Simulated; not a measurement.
NbB:
```
CELL_PARAMETERS angstrom
      3.09256     0.00000     0.00000
     -1.54628     2.67824     0.00000
      0.00000     0.00000    32.00000
ATOMIC_POSITIONS crystal
  B  0.33333 0.66667 0.50000
  B  0.66667 0.33333 0.50000
  Nb 0.00000 0.00000 0.54757
  Nb 0.00000 0.00000 0.45243
```
The layer is periodic in x and y and isolated along z.

Relaxed with r²SCAN+D4. Special points in fractions of this cell's reciprocal vectors: Γ (0.000, 0.000, 0.000); M (0.500, 0.000, 0.000); K (0.333, 0.333, 0.000).

**Question.** List the band energies nearest the Fermi level at these points for DFT-r²SCAN+D4 with spin–orbit coupling with PAW potentials.

**Answer.** In eV from the Fermi level; about four levels below and three above (degenerate sets whole), none deeper than 8.9 eV; points with the same levels are listed once.

```tsv
k	below	above
Γ	-0.22 -0.22 -0.05 -0.05	0.08 0.08 1.89 1.89
M	-3.80 -3.80 -3.14 -3.14	0.30 0.30 0.53 0.53
K	-0.34 -0.34 -0.29 -0.29	1.65 1.65 2.71 2.71
```

Space group P6/mmm (hexagonal MBene M2B2-type). The layer was typed in or built on a layer type; whether it exists free-standing was not checked. Symmetry was held in the r²SCAN+D4 relaxation; its stability against distortions is not shown here. No spin polarisation was allowed.

Potentials: the later of the program's two PAW sets.
